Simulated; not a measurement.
Relaxed TiC (rock salt):

```xyz
4
Lattice="0.0000 4.3329 4.3329 2.1665 2.1665 4.3329 2.1665 2.1665 0.0000" Properties=species:S:1:pos:R:3 pbc="T T T"
Ti     0.0000     0.0000     0.0000
Ti     2.1665     4.3329     2.1665
C      2.1665     2.1665     2.1665
C      2.1665     4.3329     4.3329
```

The atoms are displaced by Q × the pattern below (from a DFPT mode at X = (0.5, 0.5, 0.0), largest move 1; Q in Å), at fixed cell. It is one choice among 2 degenerate patterns. (q is in reciprocal vectors of the primitive cell; the cell shown is doubled to hold the pattern.)

```tsv
atom	x	y	z
Ti1	0.000	-1.000	0.000
Ti2	0.000	1.000	0.000
C3	0.000	0.155	0.000
C4	0.000	-0.155	0.000
```

The numbers are results of PBE (plane waves to 420 eV, PAW, scalar-relativistic), not measurements. k mesh 18×18×18 (Γ-centred), Fermi-Dirac smearing 0.05 eV. Energies are smeared free energies. With partly filled bands, energies and forces of such displacements shift with the k mesh and the smearing. The relaxation of TiC began in Pnma and ended in this group. TiC is run without spin polarisation. TiC was relaxed with its symmetry unable to fall. ΔE is measured from the undisplaced structure. The last digit holds for this mesh only.

| Q (Å) | ΔE (meV/cell) |
|---|---|
| -0.2800 | 1216.5 |
| -0.2333 | withheld |
| -0.1867 | 523.6 |
| -0.1400 | 289.7 |
| -0.0933 | 126.8 |
| -0.0467 | 31.4 |
| 0.0000 | 0.0 |
| 0.0467 | 31.4 |
| 0.0933 | 126.8 |
| 0.1400 | 289.7 |
| 0.1867 | 523.6 |
| 0.2333 | withheld |
| 0.2800 | 1216.5 |

### Question
Fit an even polynomial form (powers 2, 4, 6) to the given rows and predict ΔE at Q = 0.2333.

### Answer
Least squares on the 11 given rows: ΔE = (14400)·Q² + (20680)·Q⁴ + (-82420)·Q⁶, in meV/cell with Q in Å; root-mean-square residual 0.10 meV/cell. At 0.2333 the fit gives 831.8 meV/cell; the calculation gives 831.3 meV/cell, so the interpolation is off by 0.5 (+0.1 %). The quadratic term alone would give 783.8 meV/cell.

(A displaced cell: forces are minus the slopes of the energy, force constants its curvatures, and phonons follow from these.)
